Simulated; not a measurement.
# Property card for two-dimensional W$_{2}$CH$_{2}$O$_{2}$

W2CH2O2:
```
CELL_PARAMETERS angstrom
      2.87756     0.00000     0.00000
     -1.43878     2.49204     0.00000
      0.00000     0.00000    42.00000
ATOMIC_POSITIONS crystal
  H  0.33333 0.66667 0.40924
  O  0.33333 0.66667 0.43246
  W  0.66667 0.33333 0.46767
  C  0.00000 0.00000 0.50000
  W  0.33333 0.66667 0.53233
  O  0.66667 0.33333 0.56754
  H  0.66667 0.33333 0.59076
```
Free-standing layer in the xy plane with vacuum along z and no interaction between images.

Method: r²SCAN+D4 (plane waves, PAW). Lattice and atoms are relaxed at this level; other levels are named.

Structure:

- In-plane lattice: a = 2.878 Å
- Distance between the outermost nuclei: 7.62 Å

Electronic structure:

- Electronic character: metallic
- Work function: 2.39 eV
- Gap with spin–orbit coupling: none

Charges:

* **Bader charges**: H +0.50, O -1.26, W +1.56, C -1.60 e

Space group P-3m1 (M2XT2 MXene (fcc sites)-type). The layer was typed in or built on a layer type; whether it exists free-standing was not checked. The cell was relaxed with r²SCAN+D4 under the symmetry of its start; whether a distortion lowers the energy is not shown. The run is not spin-polarised. No Hubbard U is applied. Scalar-relativistic: spin–orbit coupling is off unless named, which matters more the heavier the elements.

Potentials: the later of the program's two PAW sets.
